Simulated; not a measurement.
Ti (bcc (W type), space group No. 229) at seven volumes, PBEsol (plane waves, PAW), scaled uniformly. One row is withheld.

```tsv
V (Å³/atom)	P (GPa)
15.048	12.38
15.544	7.74
16.040	3.63
16.536	0.00
17.032	?
17.528	-6.00
18.024	-8.47
```

**Question.** Fit the shown pressures and predict the withheld one.

**Answer.** P = (3/2)B₀(x^(7/2) − x^(5/2))[1 + (3/4)(B′ − 4)(x − 1)] with x = (V₀/V)^(2/3). Least squares on the six rows gives V₀ = 16.537 Å³/atom, B₀ = 113 GPa, B′ = 3.19. At V = 17.032, x = 0.9805 and P = -3.18 GPa. The run itself gave -3.20 GPa.

Space group Im-3m (bcc (W type)). This is a known high-temperature phase of the composition, computed here at zero pressure and temperature. The PBEsol relaxation kept the symmetry of its start. At this level the phase is dynamically unstable (imaginary phonons). The run is not spin-polarised.

Potentials: the earlier of the program's two PAW sets. The files were generated under PBE; for other functionals the program regenerates the frozen cores, and for LDA and PBEsol the local potential too.
